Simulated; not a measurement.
Data:

InP:
```cif
data_In4P4
_chemical_formula_sum 'In4 P4'
_space_group_name_H-M_alt 'P63mc'
_space_group_IT_number 186
_space_group_name_Hall 'P 6c -2c'
_cell_length_a 4.15257
_cell_length_b 4.15257
_cell_length_c 13.59703
_cell_angle_alpha 90.000
_cell_angle_beta 90.000
_cell_angle_gamma 120.000
loop_
_atom_site_label
_atom_site_type_symbol
_atom_site_symmetry_multiplicity
_atom_site_Wyckoff_symbol
_atom_site_fract_x
_atom_site_fract_y
_atom_site_fract_z
_atom_site_occupancy
In1 In 2 b 0.66667 0.33333 0.00000 1
P1 P 2 b 0.66667 0.33333 0.18771 1
In2 In 2 a 0.00000 0.00000 0.25012 1
P2 P 2 a 0.00000 0.00000 0.43717 1
```

This is the PBEsol-relaxed structure.

**Question.** All from DFT-PBEsol with PAW potentials, unless another level is named. Give the Born charges (a third of the trace).

**Answer.** In +2.47 to +2.48, P -2.48 to -2.47 e.

**Question.** And the electronic dielectric constant ε∞ (DFPT)?

**Answer.** 11.2 (xx = yy), 11.2 (zz).

Space group P6_3mc. The start of the workflow was typed in or built on a structure type; the Crystallography Open Database copy checked does not list it. It is not the phase usual at ambient conditions (space group No. 216). Symmetry was held in the PBEsol relaxation; its stability against distortions is not shown here. Scalar-relativistic: spin–orbit coupling is off unless named, which matters more the heavier the elements.

Potentials: the earlier of the program's two PAW sets. The files were generated under PBE; for other functionals the program regenerates the frozen cores, and for LDA and PBEsol the local potential too.
